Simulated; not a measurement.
ReS₂:
```yaml
crystal:
  lattice:
    - [1.52403, 0.87990, 6.11686]
    - [-1.52403, 0.87990, 6.11686]
    - [0.00000, -1.75980, 6.11686]
  atoms:
    - { symbol: Re, position: [0.00020, 0.00020, 0.00020] }
    - { symbol: S, position: [0.75424, 0.75424, 0.75424] }
    - { symbol: S, position: [0.57886, 0.57886, 0.57886] }
```

Relaxed with LDA. Special points in fractions of this cell's reciprocal vectors: Γ (0.000, 0.000, 0.000); T (0.500, 0.500, 0.500); H2 (0.820, 0.180, 0.500); H0 (0.500, -0.180, 0.180); L (0.500, 0.000, 0.000); S0 (0.340, -0.340, 0.000); S2 (0.660, 0.000, 0.340); F (0.500, 0.000, 0.500).

### Question
List the band energies nearest the Fermi level at these points for LDA (plane waves, PAW).

### Answer
In eV from the Fermi level; about four levels below and three above (degenerate sets whole), none deeper than 8.9 eV; points with the same levels are listed once.

```csv
k,below,above
Γ,-3.58 -3.58 -3.51 -2.85,0.90 0.90 1.21 1.21
T,-4.86 -4.86 -3.55 -3.55 -1.96,1.01 1.01 1.06 1.06
H2,-5.55 -4.57 -2.41 -0.28,0.44 1.62 3.12
L,-5.51 -4.11 -3.38 -2.67,0.45 0.60 2.08
S0,-5.46 -4.63 -2.40 -0.31,0.45 1.57 3.18
F,-5.42 -4.82 -3.07 -2.92,0.40 0.85 1.57
```

Space group R3m. A made-up cell: these elements were put on the sites of a structure type; neither database checked (COD, Materials Project) lists it. Its standing as an ambient phase is unchecked. Symmetry was held in the LDA relaxation; whether a distortion lowers the energy is not shown. The run is not spin-polarised. A crystal of weakly bound layers computed without a dispersion correction: the cell and the soft elastic constants depend strongly on that. With an odd number of electrons in the cell and no spin polarisation, the count alone makes it a metal. Scalar-relativistic: spin–orbit coupling is off unless named, which matters more the heavier the elements.

Potentials: the earlier of the program's two PAW sets. The files were generated under PBE; for other functionals the program regenerates the frozen cores, and for LDA and PBEsol the local potential too.
